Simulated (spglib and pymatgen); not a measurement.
Film: SiS2, Ibam (No. 72), a = 5.7494 Å, b = 9.8209 Å, c = 5.5487 Å, α = β = γ = 90.00°.

Substrate: InP, F-43m (No. 216), a = b = c = 5.9039 Å, α = β = γ = 90.00°; face (111).

Find a small coincidence cell for low-index faces of SiS2 on InP (111), and its misfit.

One answer among several that fit: lattice matching after Zur and McGill, cells up to 250 Å², about 3 % in length and 1 % in angle, strain as put on the film; geometry alone, chemistry at the interface ignored.

| film face | film meshes | substrate meshes | area (Å²) | side 1 (Å) | side 2 (Å) | angle (°) | strain 1 (%) | strain 2 (%) |
|---|---|---|---|---|---|---|---|---|
| (100) | 2 | 7 | 105.7 | 11.05 | 11.05 | 60.0 | -0.5 | -2.1 |
| (010) | none | – | – | – | – | – | – | – |
| (001) | none | – | – | – | – | – | – | – |
| (110) | none | – | – | – | – | – | – | – |

InP: Coordinates from mp-20351 of the Materials Project (computed, not measured).

Structure: Materials Project mp-1602, relaxed with DFT. Analysis: spglib and pymatgen, 0.01 Å.
